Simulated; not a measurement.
The numbers come from plane-wave PAW DFT: LDA, no spin polarisation, 420 eV, 8×8×7 Γ-centred k points, gaussian occupations (width 0.0253 eV). Nothing was relaxed.

Computed maps in the lattice plane spanned by a (left to right, 3.58 Å, 11 points from zero) and b (bottom to top, 3.58 Å, 11 points from zero), 60° apart, at height 0.500 along c. The fields are smooth PAW ones with compensation charges, not the true ones near nuclei.

Valence density. Digits on a logarithmic scale: 0 up to 0.03 e/Å³, each further digit a factor of 1.6, 9 from 1.3 e/Å³ up:
```
44556777655
55556666665
65566653566
76667763367
77667776567
77656777667
77633677666
66653566655
55666666555
45567776554
44567777654
```

ELF. Ten even steps from '0' (0.16) to '9' (0.85):
```
11247888742
32345322354
64467301037
87578821128
98338982028
98202898338
88211288757
67301037644
34532235432
12478887421
01368998631
```

The cell is TiSi2. Which atoms lie within 0.2 Å of this plane, and where (fractions of a and b)?

Si at (0.33, 0.33), Si at (0.67, 0.67). The whole cell:
```xyz
3
Lattice="1.7887 3.0980 0.0000 -1.7887 3.0980 0.0000 0.0000 0.0000 3.6469" Properties=species:S:1:pos:R:3 pbc="T T T"
Ti    0.0000    0.0000    0.0000
Si    0.0000    2.0654    1.8234
Si    0.0000    4.1307    1.8234
```

Origin: a known structure type with other elements, at an estimated volume, so it need not be a known compound. Caveats: atoms or cell far from equilibrium.

Time and hardware: the run behind this (3 atoms in its input) took 66 s (wall time) on one thread (processor not recorded). Command: `dft run input.yaml --threads 1 --pin off --max-ram 2560MiB --backend cpu --events-out ev --progress --plain --runs-dir out`. The program was a development build.
